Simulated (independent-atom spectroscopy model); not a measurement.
Simulated microprobe data: single-scattering Monte Carlo (8000 tracks, Dirac elastic cross sections, Joy-Luo stopping), k-ratios against notional pure-element standards, absorption on the way out, no fluorescence or Coster-Kronig feeding. H to Be give no line.

Question: At 15 keV and take-off angle 40° a compound of density 9.937 g/cm³ gives the k-ratios Eu Lα 0.358, Ge Lα 0.109, Pt Mα 0.350. It holds only these elements. What is its simplest formula?

Answer: The composition follows by iterating the matrix correction: EuGePt, with mass fractions Eu 36.2 %, Ge 17.3 %, Pt 46.5 %. The matrix corrections, mass fraction over k-ratio, are Eu 1.01, Ge 1.59, Pt 1.33; the escaping fractions of the generated X-rays are Eu 0.94, Ge 0.40, Pt 0.61.

Run: 0.64 s of CPU time on 1 thread of Intel(R) Xeon(R) Processor @ 2.60GHz (shared host), peak memory 0.87 GiB. The time includes the standards where they had not yet been cached.
